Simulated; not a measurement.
HfP4Si2:
```
CELL_PARAMETERS angstrom
      3.60185     0.00000     0.00000
     -1.80092     3.11929     0.00000
      0.00000     0.00000    45.00000
ATOMIC_POSITIONS crystal
  P  0.33333 0.66667 0.39637
  Si 0.66667 0.33333 0.41730
  P  0.66667 0.33333 0.46636
  Hf 0.00000 0.00000 0.50000
  P  0.33333 0.66667 0.53364
  Si 0.33333 0.66667 0.58270
  P  0.66667 0.33333 0.60363
```
The layer is periodic in x and y and isolated along z.

Relaxed with r²SCAN+D4.

Task: All from DFT-r²SCAN+D4 with PAW potentials, unless another level is named. Give the electronic character.

Result: metallic.

Task: Predict the work function.

Result: 5.15 eV.

Task: And the gap with spin–orbit coupling?

Result: none.

Space group P-3m1 (MA2Z4 (octahedral core, outer Z over the far inner Z)-type). The layer was typed in or built on a layer type; whether it exists free-standing was not checked. Symmetry was held in the r²SCAN+D4 relaxation; its stability against distortions is not shown here. No spin polarisation was allowed. Scalar-relativistic: spin–orbit coupling is off unless named, which matters more the heavier the elements.

Potentials: the later of the program's two PAW sets.
